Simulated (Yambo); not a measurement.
K2Se (anti-fluorite, space group Fm-3m, No. 225); a = b = c = 5.380 Å, α = β = γ = 60.00°. With the G0W0 scissor the direct gap on the mesh is 3.85 eV.

Q: Can the lowest exciton of this BSE run be trusted, and with what binding energy? (Yambo, PBE bands; 6×6×6 mesh, 3 valence and 12 conduction bands, static screening with 58 bands and a 4 Ry block, scissor 1.49 eV, Tamm-Dancoff.)

A: No. The lowest state covers only about 2 of the 216 k points, so the mesh doesn't resolve it: its energy and its distance from the direct gap are mesh artefacts. An extended exciton needs a far denser mesh. The scissor comes from a G0W0 run whose convergence isn't established. Spin-orbit splittings are left out.

Bands and orbitals come from the standard potentials; the scissor and the G0W0 gaps come from a run at the same geometry on the stringent ones, which hold whole semicore shells in the valence.

Geometry relaxed with PBEsol.
